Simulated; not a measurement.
AlPd (rock salt, space group No. 225) under volume change, the unnamed program at the PBEsol level (PAW), scaled uniformly.

```tsv
V (Å³/atom)	E − E(relaxed) (meV/atom)	P (GPa)
14.805	60.1	14.36
15.293	(withheld)	(withheld)
15.782	5.9	4.01
16.270	0.0	0.00
16.758	(withheld)	(withheld)
17.246	20.1	-6.25
17.734	42.9	-8.66
```

**Question.** What belongs in the gaps?

**Answer.** 
- 15.293, E − E(relaxed) (meV/atom): 25.2
- 15.293, P (GPa): 8.75
- 16.758, E − E(relaxed) (meV/atom): 5.3
- 16.758, P (GPa): -3.39

**Question.** What does a third-order Birch–Murnaghan fit give for V₀, B₀ and B′?

**Answer.** V₀ = 16.27 Å³/atom, B₀ = 122 GPa, B′ = 4.6.

Space group Fm-3m (rock salt). The start of the workflow was typed in or built on a structure type; neither database checked (COD, Materials Project) lists it. Whether it is the stable phase at ambient conditions was not checked. Symmetry was held in the PBEsol relaxation. At this level the phase is mechanically unstable. The run is not spin-polarised. Scalar-relativistic: spin–orbit coupling is off unless named, which matters more the heavier the elements.

Potentials: the earlier of the program's two PAW sets. The files were generated under PBE; for other functionals the program regenerates the frozen cores, and for LDA and PBEsol the local potential too.
